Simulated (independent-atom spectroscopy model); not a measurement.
Ion backscattering of GdCl₃

Material: GdCl₃, density 4.543 g/cm³ (from a cell in the Crystallography Open Database). Simulated ion backscattering from a thin film (Rutherford cross sections with L'Ecuyer screening, mean atomic weights, no energy loss or resonances); ideal resolution, and atoms about as light as the ion give no peak.

Conditions: 2 MeV ⁴He ions, scattering angle 150°.

```tsv
energy (keV)	assignment	relative intensity	kinematic factor	cross section (b/sr)
1310	Cl	20.9	0.6549	0.420
1819	Gd	100.0	0.9094	6.01
```
